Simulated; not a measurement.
Here is the system:

GaAs:
```
CELL_PARAMETERS angstrom
      3.31246     0.00000     0.00000
      0.00000     3.31246     0.00000
      0.00000     0.00000     3.31246
ATOMIC_POSITIONS crystal
  Ga 0.00000 0.00000 0.00000
  As 0.50000 0.50000 0.50000
```

This is the PBEsol-relaxed structure.

Task: All from PBEsol in a plane-wave PAW code, unless another level is named. Estimate the bulk modulus (Birch–Murnaghan fit).

Result: 73.5 GPa.

Task: Predict the highest zone-centre frequency.

Result: 92 cm⁻¹.

Space group Pm-3m (CsCl type). A made-up cell: these elements were put on the sites of a structure type; neither database checked (COD, Materials Project) lists it. It is not the phase usual at ambient conditions (space group No. 216). Symmetry was held in the PBEsol relaxation. At this level the phase is mechanically unstable. As this level gives no gap, phonon frequencies hold no LO–TO term and depend on the k-mesh and smearing (Fermi–Dirac, 0.1 eV here). On the denser mesh and wider smearing of the elastic run this cell carries a stress of 0.3 GPa.

Potentials: the earlier of the program's two PAW sets. The files were generated under PBE; for other functionals the program regenerates the frozen cores, and for LDA and PBEsol the local potential too.
